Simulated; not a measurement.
A trial form of In2Se

Level of theory: DFT PBE, scalar-relativistic, plane waves, PAW. Cutoff 420 eV, Gaussian smearing, Γ-centred meshes. Cell and atoms relax first on a coarse mesh, the cell is then made exact in the group found at 0.06 to 0.08 Å, and last on a converged mesh; the steps can't lower the symmetry of their start. No spin polarisation.

The guess for In2Se was made by a generator: species swapped into a database cell of ZrS2 (P-3m1, No. 164), with Se on the Zr sites and In on the S sites. Its size is a rough estimate.

```
In Se
1.0
     3.96166    0.00000    0.00000
    -1.98083    3.43089    0.00000
     0.00000    0.00000    6.48339
In Se
2 1
Direct
  0.66667 0.33333 0.76209
  0.33333 0.66667 0.23791
  0.00000 0.00000 0.00000
```

The zero of energy is the elements' standard structures at the same level; no fitted shifts are applied.

Problem. What does it relax into?

Solution. The symmetry stays P-3m1 (No. 164). The end has the anti-cadmium iodide type. The volume per atom shrinks by 0.9 %, from 29.4 to 29.1 Å³. The shortest distance goes from 2.76 Å (In–Se) to 2.98 Å (In–Se). The ratio c/a of the conventional cell changes by a factor of 0.80. Conventional cell: a = 4.252 Å, c = 5.580 Å. In has 3 Se at 2.98 Å and 3 In at 3.29 Å; Se has 6 In at 2.98 Å.

Space group P-3m1 (No. 164). a = 4.252 Å, b = 4.252 Å, c = 5.580 Å, α = 90.00°, β = 90.00°, γ = 120.00°
```json
{"atom": "In", "site": "2d", "symmetry": "3m.", "x": "0.6667", "y": "0.3333", "z": "0.6958"}
{"atom": "Se", "site": "1a", "symmetry": "-3m.", "x": "0.0000", "y": "0.0000", "z": "0.0000"}
```

Problem. Give its energy and gap.

Solution.

| Quantity | Value |
| --- | --- |
| Energy over the elements | −0.31 eV/atom |
| Gap on the 12×12×6 mesh of the 3-atom cell | 0 eV (a metal) |

A negative formation energy is needed for stability but isn't enough: competing phases decide.

The last run used Gaussian smearing of 0.10 eV. The reference form of Se is held partly by dispersion forces, which this level lacks. A structure relaxed within its symmetry needn't be a true minimum.

Time and hardware: of two of the runs behind this (PBE cell relaxation; inputs of 3 atoms), the shorter took 7.1 s of wall time and the longer 99 s, on one thread of Arm Neoverse V2. Launch command: `dft run input.yaml --threads 1 --pin off --max-ram 2560MiB --backend cpu --events-out ev --progress --plain --runs-dir out`. The hosts were shared with other jobs. The program was a development build.
